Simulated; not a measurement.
Name crystals whose computed values (PBEsol (plane waves, PAW)) fall in these windows: B₀ by P(V) fit (GPa) 260 to 330; G_Hill (GPa) 120 to 170; highest Γ mode, no LO–TO term (cm⁻¹) 480 to 610.



```json
[
 {"crystal": "TaC, P-6m2 (Ta on 1a, C on 1d)", "B₀ by P(V) fit (GPa)": "307", "G_Hill (GPa)": "147", "highest Γ mode, no LO–TO term (cm⁻¹)": "519"},
 {"crystal": "HfN, rock salt", "B₀ by P(V) fit (GPa)": "284", "G_Hill (GPa)": "167", "highest Γ mode, no LO–TO term (cm⁻¹)": "502"}
]
```
Others may fit too.

Not the usual ambient phase: TaC, P-6m2 (Ta on 1a, C on 1d). All cells were relaxed under the symmetry of their starts (and spin orders); stability against distortions was not tested throughout. Rows with no word on spin ran without spin polarisation. Scalar-relativistic: spin–orbit coupling is off unless named, which matters more the heavier the elements.

Potentials: the earlier of the program's two PAW sets. The files were generated under PBE; for other functionals the program regenerates the frozen cores, and for LDA and PBEsol the local potential too.
